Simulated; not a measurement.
**Relaxing ThTe2 (fluorite structure)**

The computed numbers are results of PBE, scalar-relativistic (no spin polarisation) in a plane-wave PAW code at 420 eV, 6×6×6 k-mesh, Gaussian smearing of 0.05 eV; PAW files: the program's generated set soft_2.

The cell came from substitution into a structure type; whether the compound takes it is for experiment to say.

Starting cell:

```
Th Te
1.0
     0.00000    4.04584    4.04584
     4.04584    0.00000    4.04584
     4.04584    4.04584    0.00000
Th Te
1 2
Direct
  0.00000 0.00000 0.00000
  0.25000 0.25000 0.25000
  0.75000 0.75000 0.75000
```

The first steps of the search for zero pressure:

```csv
run,level,k-mesh,kind,V (Å³/atom),P (GPa),gap on the mesh (eV)
1,PBE,4×4×4,fixed cell,44.15,-7.6,1.04
2,PBE,4×4×4,fixed cell,41.94,-6.4,1.00
```

At which volume does PBE reach zero pressure?

About 35.8 Å³/atom, about 19 % under the start.

The steps that followed:

```csv
run,level,k-mesh,kind,V (Å³/atom),P (GPa),E − E(final) (meV/atom),gap on the mesh (eV)
3,PBE,4×4×4,fixed cell,39.85,-4.9,–,0.96
4,PBE,4×4×4,fixed cell,37.85,-2.8,–,0.91
5,PBE,4×4×4,fixed cell,35.96,-0.3,–,0.86
6,PBE,6×6×6,fixed cell,35.96,-0.3,0.2,0.86
7,PBE,6×6×6,fixed cell,35.82,-0.1,0.0,0.86
```

The cell is relaxed to zero pressure at this level.

The final structure (symmetry read at 0.01 Å). Symmetry: Fm-3m, No. 225, cubic system. Conventional cell: a = 7.547 Å, b = 7.547 Å, c = 7.547 Å, α = 90.00°, β = 90.00°, γ = 90.00°. Th (site symmetry m-3m) is surrounded by 8 Te at 3.27 Å. Te (site symmetry -43m) is surrounded by 4 Th at 3.27 Å. (Neighbours are counted to 15 % beyond the shortest distance.)

At the final geometry the gap, band path included, is 0.86 eV. The equation of state gives B0 = 56 GPa and B0′ = 4.1. The elastic tensor is positive definite (smallest eigenvalue 4.4 GPa). Against the elements' standard states, run alike and uncorrected, the formation energy is -1.14 eV/atom. The runs in the table took roughly 0.6 core-minutes.

**What lies behind the numbers.**

Within 0.6 eV of the edges the projected states are 71 % Te 5p at the top of the valence band and 63 % Th 6d at the bottom of the conduction band. The valence edge mixes anion p with metal states, so the bond is partly covalent and the gap isn't a plain transfer from Te to Th.

Shannon's ionic radii give a check on the bond lengths: Th⁴⁺ with 8 neighbours 1.05 Å + Te²⁻ 2.21 Å (six-fold value) = 3.26 Å against a computed mean of 3.27 Å. Sums and bonds agree within 3 %, so ion sizes set the bond lengths.

Bader charges against formal ones: Th +1.92 (+4), Te −0.96 (−2). The cations give up 48 % of the formal charge; Bader charges stay under formal ones because the anions' density reaches into the cations' basins, the more so the higher the formal charge and the softer the anion.

Semilocal functionals underestimate band gaps, commonly by a third or more. Scalar-relativistic only: spin–orbit splittings of the heavy atoms' levels are missing.
